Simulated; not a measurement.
YN:
```yaml
crystal:
  lattice:
    - [0.00000, 2.44792, 2.44792]
    - [2.44792, 0.00000, 2.44792]
    - [2.44792, 2.44792, 0.00000]
  atoms:
    - { symbol: Y, position: [0.00000, 0.00000, 0.00000] }
    - { symbol: N, position: [0.50000, 0.50000, 0.50000] }
```

Relaxed with r²SCAN. Special points in fractions of this cell's reciprocal vectors: Γ (0.000, 0.000, 0.000); X (0.500, 0.000, 0.500); U (0.625, 0.250, 0.625); K (0.375, 0.375, 0.750); L (0.500, 0.500, 0.500); W (0.500, 0.250, 0.750).

**Question.** List the band energies nearest the valence-band maximum at these points for DFT-r²SCAN with PAW potentials.

**Answer.** In eV from the valence-band maximum; about four levels below and three above (degenerate sets whole), none deeper than 8.9 eV; points with the same levels are listed once.

| k | below | above |
|---|---|---|
| Γ | 0.00 0.00 0.00 | 3.55 3.55 3.55 |
| X | -1.53 -0.40 -0.40 | 0.58 7.31 7.73 |
| U | -2.17 -1.60 -1.34 | 2.86 6.77 7.50 |
| L | -4.05 -2.28 -2.28 | 6.21 6.85 6.85 |
| W | -2.18 -1.53 -1.53 | 4.44 4.44 7.78 |

Space group Fm-3m (rock salt). Symmetry was held in the r²SCAN relaxation. No spin polarisation was allowed. Scalar-relativistic: spin–orbit coupling is off unless named, which matters more the heavier the elements.

Potentials: the later of the program's two PAW sets.
